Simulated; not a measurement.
The relaxed structure here is a generated cell of VSi2: the first start was made by a random draw of sites in a space group, and the end was not matched to a known phase here, so it may be hypothetical.

The end point of a relaxation of VSi₂. Computed with PBEsol (plane waves to 420 eV, PAW, scalar-relativistic).

```xyz
9
Lattice="0.0000 4.0050 4.0050 4.0050 0.0000 4.0050 4.0050 4.0050 0.0000" Properties=species:S:1:pos:R:3 pbc="T T T"
Si     1.7259     4.0050     4.0050
Si     6.2841     4.0050     4.0050
Si     4.0050     1.7259     4.0050
Si     4.0050     6.2841     4.0050
Si     4.0050     4.0050     1.7259
Si     4.0050     4.0050     6.2841
V      4.0050     4.0050     4.0050
V      2.0025     2.0025     2.0025
V      6.0075     6.0075     6.0075
```

Find the space group and the Wyckoff positions (tolerance 0.01 Å).

Space group Fm-3m (No. 225); a = b = c = 8.0099 Å, α = β = γ = 90.00°

```json
[
 {"atom": "Si", "site": "24e", "symmetry": "4m.m", "x": "0.0000", "y": "0.0000", "z": "0.2155"},
 {"atom": "V", "site": "4b", "symmetry": "m-3m", "x": "0.5000", "y": "0.5000", "z": "0.5000"},
 {"atom": "V", "site": "8c", "symmetry": "-43m", "x": "0.2500", "y": "0.2500", "z": "0.2500"}
]
```

Give the shortest distances between elements (the closest pairs, up to four, under 3.6 Å).

Si–V 2.28 Å; Si–Si 2.44 Å; V–V 3.47 Å.

```yaml
volume_per_atom: 14.28 Å³
band_gap: no gap (metallic)
Density of states at the Fermi level: about 0.64 states/eV/atom (0.05 eV Fermi–Dirac broadening, 10×10×10 k-mesh)
magnetic_moment: net 0.47 μB/atom, ferrimagnetic
```

Spin state reached: ferrimagnetic (net 0.47 μB/atom), from parallel starting moments; other spin orders were not run from this start.

The run could not lose the symmetry of its start, so the end can be a saddle point.
